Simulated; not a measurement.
In DFT-PBEsol with PAW potentials, TiC2 in the trigonal phase (P-3m1; Ti on 1a, C on 2d) relaxes to a = 2.598 Å, c = 4.125 Å. Against the elements it lies at 0.34 eV/atom, with no fitted shifts.

Electronic character: metallic (no gap).

The bulk modulus is 235 GPa. The relaxed-ion elastic constants in GPa are C11 = 714, C12 = 186, C13 = 113, C14 = 8.9, C33 = 308, C44 = 29.3. The elastic constants imply a Debye temperature near 772 K. The highest mode at Γ lies at 1096 cm⁻¹.

The start of the workflow was typed in or built on a structure type; neither database checked (COD, Materials Project) lists it. Its standing as an ambient phase is unchecked. The cell was relaxed with PBEsol under the symmetry of its start; whether a distortion lowers the energy is not shown. The run is not spin-polarised. Its formation energy is positive at this level, so the cell may be metastable or incomplete. As this level gives no gap, shear constants depend on the k-mesh and smearing (Fermi–Dirac, 0.1 eV here). As this level gives no gap, phonon frequencies hold no LO–TO term and depend on the k-mesh and smearing (Fermi–Dirac, 0.1 eV here). The references are the lowest solids computed at this level, not always the standard phases.

Potentials: the earlier of the program's two PAW sets. The files were generated under PBE; for other functionals the program regenerates the frozen cores, and for LDA and PBEsol the local potential too.
